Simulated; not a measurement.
Epitaxial strain in HfCo3B2: moduli and critical thickness

The calculation used DFT PBEsol, scalar-relativistic, plane waves, PAW. Run with 420 eV cutoff, 12×12×12 k-mesh, Gaussian smearing of 0.10 eV, no spin polarisation.

Reference structure (relaxed):

```
Hf Co B
1.0
     4.76079    0.00000    0.00000
    -2.38040    4.12297    0.00000
     0.00000    0.00000    3.03734
Hf Co B
1 3 2
Cartesian
  0.0000 0.0000 0.0000
  2.3804 0.0000 1.5187
  1.1902 2.0615 1.5187
  -1.1902 2.0615 1.5187
  0.0000 2.7486 0.0000
  2.3804 1.3743 0.0000
```

The a-b plane is strained alike in both directions, as on a substrate, while c and the atoms relax within the symmetry that the strain leaves. Stress is positive in compression; energies are free energies at the smearing used, per atom. In a metal the modulus and the response of c depend on the k mesh and the smearing, and in simple metals such as Al they can be off by tens of per cent.

Spin–orbit coupling is left out, which can shift energies with elements as heavy as these.

| strain (%) | c (Å) | σ in plane (GPa) | ΔE (meV/atom) |
| --- | --- | --- | --- |
| -6.0 | 3.1760 | 41.09 | 137.62 |
| -4.0 | 3.1280 | 24.95 | 57.41 |
| -2.0 | 3.0825 | 11.27 | 13.38 |
| +0.0 | 3.0373 | 0.00 | 0.00 |
| +2.0 | 2.9782 | -7.68 | 10.44 |
| +4.0 | 2.8994 | -11.69 | 35.00 |
| +6.0 | 2.8260 | -15.19 | 67.83 |

Task: Get the biaxial modulus twice, from the stresses and from the energies of the innermost pair.

Result: From stress: M = −Δσ/Δε = (11.27 − (-7.68)) / 0.040 = 474 GPa. Two in-plane directions each store σε/2, so the energy density is Mε²: M = (mean ΔE)/(V ε²) = 11.91 meV / (9.936 Å³ × 0.020²) × 0.16022 GPa Å³/meV = 480 GPa. The two agree.

Task: How well does Mε², with M from the stresses, predict the outermost points?

Result: 105.8 meV predicted against 137.6 computed at -6.0 %; 105.8 meV predicted against 67.8 computed at +6.0 %. Compression costs more than stretching, the usual sign of bonds that stiffen as they shorten.

Task: How does c respond, and up to what thickness can a film with 1 % or 2 % misfit stay coherent on a thick substrate?

Result: c answers with ε_c = −0.86 ε. In an isotropic solid that ratio is 2ν/(1 − ν), so ν = r/(2 + r) = 0.30. A film of thickness h stores Mε²h per area, 47.4 mJ/m² per nm at 1 %. The Matthews–Blakeslee balance for pure edge misfit dislocations, h = b/(8πf(1 + ν)) × (ln(h/b) + 1), with b taken as the in-plane vector a = 4.76 Å, solved by iteration, gives 4.8 nm at f = 1 % and 1.6 nm at 2 %. This is an isotropic estimate in which the moduli cancel; the real Burgers vector, glide system, anisotropy and slow kinetics can shift it by a factor of a few, mostly upward.

Wall times with 6 atoms in the input, where recorded: PBEsol single point, 26 s; PBEsol cell relaxation (6 runs), 98 s to 3.8 min each. They ran on one thread of Arm Neoverse V1. Launch command: `dft run input.yaml --threads 1 --pin off --max-ram 2560MiB --backend cpu --events-out ev --progress --plain --runs-dir out`. This isn't a like-for-like benchmark. The hosts were shared, and the program was a development build.
